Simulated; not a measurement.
**PaAs2: input and output**

The input, for the program (plane waves, PAW):

```yaml
crystal:
  lattice:
    - [3.970894, 0.0, 0.0]
    - [0.0, 3.970894, 0.0]
    - [0.0, 0.0, 8.132927]
  atoms:
    - { symbol: As, position: [0.0, 0.5, 0.33] }
    - { symbol: As, position: [0.5, 0.0, 0.67] }
    - { symbol: As, position: [0.0, 0.0, 0.0] }
    - { symbol: As, position: [0.5, 0.5, 0.0] }
    - { symbol: Pa, position: [0.0, 0.5, 0.735] }
    - { symbol: Pa, position: [0.5, 0.0, 0.265] }
  symmetry: { tolerance: 0.0003 }
kpoints:
  mp_grid: { grid: [9, 9, 4], shift: [0, 0, 0] }
  band_path:
    path:
      - [0.0, 0.0, 0.0]
      - [0.0, 0.5, 0.0]
      - [0.5, 0.5, 0.0]
      - [0.0, 0.0, 0.0]
      - [0.0, 0.0, 0.5]
      - [0.0, 0.5, 0.5]
      - [0.5, 0.5, 0.5]
      - [0.0, 0.0, 0.5]
    npoints: 7
magnetization:
  spin_polarized: false
scf:
  occupations: { method: fermi_dirac }
  lower_state_search: "off"
  max_iter: 200
hamiltonian:
  pseudopotentials: { kind: paw }
  xc: r2scan
basis:
  ecutwfc: 500
  fft_grid_basis: typed
output:
  forces: true
  stress: true
  eigenvalues: true
  bader: true
  populations: true
  elf: true
  write_potential: true
  volumetric_format: npy
  dos:
    e_range: [-12, 8]
    de: 0.05
    projected: { site_lists: { As: [As], Pa: [Pa] } }
checkpoint:
  read: saved_state
```

The run starts from an earlier solution of this cell. 

Excerpt of what it printed:

```
Free energy (F): -46779.3330 eV
Harris-Foulkes:  -46779.3330 eV  (|F-HF|=1.24e-8)
Internal energy: -46779.2085 eV  (E = F + TS)
E sigma→0 (E₀):  -46779.2707 eV
Entropy (-TS):   -0.1245 eV (-20.743 meV/atom)
Fermi energy:    15.1800 eV
--- Forces (eV/Å), atoms counted from 1 ---
  atom   1  As     0.0000     0.0000     1.4495
  atom   2  As     0.0000     0.0000    -1.4495
  atom   3  As     0.0000     0.0000     0.0000
  atom   4  As     0.0000     0.0000     0.0000
  atom   5  Pa     0.0000     0.0000    -1.0678
  atom   6  Pa     0.0000     0.0000     1.0678
--- Stress (GPa, compression-positive) ---
        5.6756       0.0000       0.0000
        0.0000       5.6756       0.0000
        0.0000       0.0000       4.7172
  P = ⅓ Tr σ = 5.3561 GPa (53.561 kbar)
--- Löwdin populations: 6 sites ---
  site symbol       q [e]
     0     As     14.9559
     1     As     14.9559
     2     As     14.7750
     3     As     14.7750
     4     Pa     13.1876
     5     Pa     13.1876
  spilling = 0.0019 (of n_electrons = 86.0000)
```

Origin: a database entry at a rescaled volume.

Run time: the run behind this (6 atoms in its input) took 1.7 min of wall time on one thread (processor not recorded). The program was a development build.
